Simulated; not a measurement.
KNbO₃ (cubic perovskite)

```
KNbO3
1.0
    3.99630     0.00000     0.00000
    0.00000     3.99630     0.00000
    0.00000     0.00000     3.99630
K Nb O
1 1 3
Cartesian
  0.00000   0.00000   0.00000
  1.99815   1.99815   1.99815
  0.00000   1.99815   1.99815
  1.99815   1.99815   0.00000
  1.99815   0.00000   1.99815
```

The slice is a {210} plane (indices of the conventional cell) through the point (0.500, 0.000, 0.500) (fractional), spanned by u = [100] and v = [021] in vectors of this cell: u (4.00 Å) and v (8.94 Å, at 90° to u). It covers one period; positions are fractions (u, v).

The numbers are results of r2SCAN (plane waves to 500 eV, PAW, scalar-relativistic), not measurements. k mesh 8×8×8. Inside the PAW spheres the values are not all-electron values, and peaks at nuclei hang on which shells count as valence. KNbO3 is run without spin polarisation. KNbO3 was relaxed with its symmetry unable to fall. The PAW data are the program's earlier set. This is a high-temperature form of KNbO3.

Q: Around which element is the density of the lowest conduction band (whole band as if filled, smooth part) largest on this plane?

A: O. Mean over a disc round each atom, of radius 0.45 times the shortest bond: O 0.025, K 0.001 e/Å³.

Q: Around which element is the density of the highest valence band (whole band, smooth part) largest on this plane?

A: O. Mean over a disc round each atom, of radius 0.45 times the shortest bond: O 0.114, K 0.001 e/Å³.

Q: Predict the map of the density of the lowest conduction band (whole band as if filled, smooth part) on the slice.

A: 
```tsv
v \ u	0.00	0.11	0.22	0.33	0.44	0.56	0.67	0.78	0.89
0.90	0.020	0.027	0.017	0.005	0.002	0.002	0.005	0.017	0.027
0.80	0.131	0.158	0.064	0.013	0.010	0.010	0.013	0.064	0.158
0.70	0.020	0.027	0.017	0.005	0.002	0.002	0.005	0.017	0.027
0.60	0.003	0.003	0.002	0.001	0.000	0.000	0.001	0.002	0.003
0.50	0.001	0.001	0.000	0.001	0.001	0.001	0.001	0.000	0.001
0.40	0.003	0.003	0.002	0.001	0.000	0.000	0.001	0.002	0.003
0.30	0.020	0.027	0.017	0.005	0.002	0.002	0.005	0.017	0.027
0.20	0.131	0.158	0.064	0.013	0.010	0.010	0.013	0.064	0.158
0.10	0.020	0.027	0.017	0.005	0.002	0.002	0.005	0.017	0.027
0.00	0.002	0.065	0.012	0.002	0.001	0.001	0.002	0.012	0.065
```

Values: density of the lowest conduction band (whole band as if filled, smooth part) in e/Å³.
